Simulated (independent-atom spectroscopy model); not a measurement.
Li₃AlFe₂O₆: X-ray fluorescence

Material: Li₃AlFe₂O₆, density 3.392 g/cm³ (from a DFT-relaxed cell). Calculated with the Sherman equation for a thick sample under monochromatic light: primary fluorescence only, ideal detector. Only a fixed set of main lines is modelled (Kα, Kβ; from Sc Lℓ, Lη, Lα, Lβ1-4,6,15, Lγ1-3; from Gd Mα and Mβ, which are rough), and Siegbahn partners within 80 eV are merged at their weighted mean. Lines under 1 keV or 0.3 % are left out.

Conditions: 17.479 keV photons, incidence 45°, take-off 45° from the surface.

```
energy (keV)  assignment  relative intensity  depth (μm)
       6.400    Fe Kα1,2               100.0          31
       7.058    Fe Kβ1,3                16.4          38
```

The depth is the 1/e sampling depth of each line in this geometry.

No peak is listed for Li, Al, O: its lines are not excited, lie outside the range or fall under the cut.
